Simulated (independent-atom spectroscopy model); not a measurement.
# X-ray reflectivity of WO₃ / CeO₂ / V / Si

Calculated: specular X-ray reflectivity by Parratt recursion with Névot-Croce roughness and Henke factors; no beam divergence or background; θ is the grazing angle of incidence, not 2θ. Photon energy 17479.3 eV; layers from the top.

| layer | density (g/cm³) | thickness (nm) | roughness of its top (nm) |
| --- | --- | --- | --- |
| WO₃ | 6.12 | 2.07 | 0.69 |
| CeO₂ | 6.81 | 35.5 | 0.55 |
| V | 5.92 | 7.57 | 0.38 |
| Si | 2.33 | substrate | 0.15 |

| θ (°) | log₁₀ R |
| --- | --- |
| 0.06 | -0.02 |
| 0.07 | -0.02 |
| 0.08 | -0.03 |
| 0.09 | -0.03 |
| 0.1 | -0.04 |
| 0.11 | -0.04 |
| 0.12 | -0.05 |
| 0.13 | -0.06 |
| 0.14 | -0.08 |
| 0.15 | -0.11 |
| 0.16 | -0.21 |
| 0.17 | -0.67 |
| 0.18 | -0.90 |
| 0.19 | -1.11 |
| 0.2 | -1.13 |
| 0.21 | -1.82 |
| 0.22 | -1.39 |
| 0.23 | -1.53 |
| 0.24 | -2.40 |
| 0.25 | -1.81 |
| 0.26 | -1.69 |
| 0.27 | -2.26 |
| 0.28 | -2.74 |
| 0.29 | -2.00 |
| 0.3 | -2.05 |
| 0.31 | -2.83 |
| 0.32 | -2.93 |
| 0.33 | -2.29 |
| 0.34 | -2.38 |
| 0.35 | -3.18 |
| 0.36 | -3.27 |
| 0.37 | -2.62 |
| 0.38 | -2.69 |
| 0.39 | -3.45 |
| 0.4 | -3.60 |
| 0.41 | -2.91 |
| 0.42 | -2.95 |
| 0.43 | -3.69 |
| 0.44 | -3.90 |
| 0.45 | -3.13 |

The reflectivity stays below one half from 0.17° on. Away from its ends the grid shows 7 minima deeper than 0.02 in log₁₀ R, and log₁₀ R is -3.1 at 0.45°.
